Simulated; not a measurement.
PbS:
```yaml
crystal:
  lattice:
    - [0.00000, 2.97581, 2.97581]
    - [2.97581, 0.00000, 2.97581]
    - [2.97581, 2.97581, 0.00000]
  atoms:
    - { symbol: Pb, position: [0.50000, 0.50000, 0.50000] }
    - { symbol: S, position: [0.00000, 0.00000, 0.00000] }
```

Relaxed with r²SCAN+D4.

Q: Give charges and volumes of the independent atoms from Bader basins, DFT-r²SCAN+D4 with PAW potentials.

A: 

```csv
atom,Bader charge (e),Bader volume (Å³)
Pb1,+1.06,24.4
S2,-1.06,28.3
```

Space group Fm-3m (rock salt). The cell was relaxed with r²SCAN+D4 under the symmetry of its start. Spin–orbit coupling is left out wherever it is not named.

Potentials: the earlier of the program's two PAW sets. The files were generated under PBE; for other functionals the program regenerates the frozen cores, and for LDA and PBEsol the local potential too.
